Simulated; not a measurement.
Mg (9R (Sm type), R-3m) at seven volumes, DFT-PBEsol with PAW potentials, shape and atoms relaxed at each. One row is withheld.

```csv
V (Å³/atom),P (GPa)
20.515,4.23
21.192,2.61
21.868,?
22.544,0.00
23.221,-1.04
23.897,-1.93
24.573,-2.70
```

Task: Fit the shown pressures and predict the withheld one.

Result: P = (3/2)B₀(x^(7/2) − x^(5/2))[1 + (3/4)(B′ − 4)(x − 1)] with x = (V₀/V)^(2/3). Least squares on the six rows gives V₀ = 22.545 Å³/atom, B₀ = 37.2 GPa, B′ = 3.96. At V = 21.868, x = 1.0205 and P = 1.20 GPa. The run itself gave 1.21 GPa.

The first step of the workflow began from a Materials Project structure, measured or hypothetical; the Crystallography Open Database copy checked does not list it. It is not the phase usual at ambient conditions (space group No. 194). Symmetry was held in the PBEsol relaxation; of distortions, only those at the zone centre were tested.

Potentials: the earlier of the program's two PAW sets. The files were generated under PBE; for other functionals the program regenerates the frozen cores, and for LDA and PBEsol the local potential too.
